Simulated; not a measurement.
A: Ga$_{2}$S$_{3}$ (space group Cc), a = 11.122 Å, b = 6.393 Å, c = 7.004 Å, α = γ = 90.00°, β = 121.02°
B: AlCu (space group C2/m), a = 11.9521 Å, b = 4.0610 Å, c = 6.8314 Å, α = 90.00°, β = 124.84°, γ = 90.00°
C: hypothetical BN (space group P6_422), a = 2.5952 Å, b = 2.5952 Å, c = 5.7967 Å, α = 90.00°, β = 90.00°, γ = 120.00°
D: Al$_{3}$Pt$_{2}$ (space group P-3m1), a = b = 4.2042 Å, c = 5.1844 Å, α = β = 90.00°, γ = 120.00°

Scan: energy against volume (even scaling of the relaxed cell, symmetry kept). All come from one method, each on a k mesh of its own. Al3Pt2 is run without spin polarisation. AlCu is run without spin polarisation. All were relaxed with their symmetry unable to fall. BN was placed on the given prototype; in this space group it isn't among the measured cells at hand, so it is a hypothetical phase, unless it forms under other conditions; the measured ambient cells at hand have space group No. 186 or 194 or 216. Spin-orbit coupling is left out. The relaxation of BN began in P3_121 and ended in this group. This structure of Al3Pt2 comes from the Materials Project and wasn't matched to a measured cell, so whether it has been observed is unchecked.

Rank these by bulk modulus at fixed cell shape (fitted) (lowest first), as PBEsol (plane waves to 420 eV, PAW, scalar-relativistic) gives it.

A (36.3 GPa), B (126 GPa), D (165 GPa), C (390 GPa)

(A scan under strain: stresses follow from slopes of the energy per volume, elastic moduli from its curvatures.)
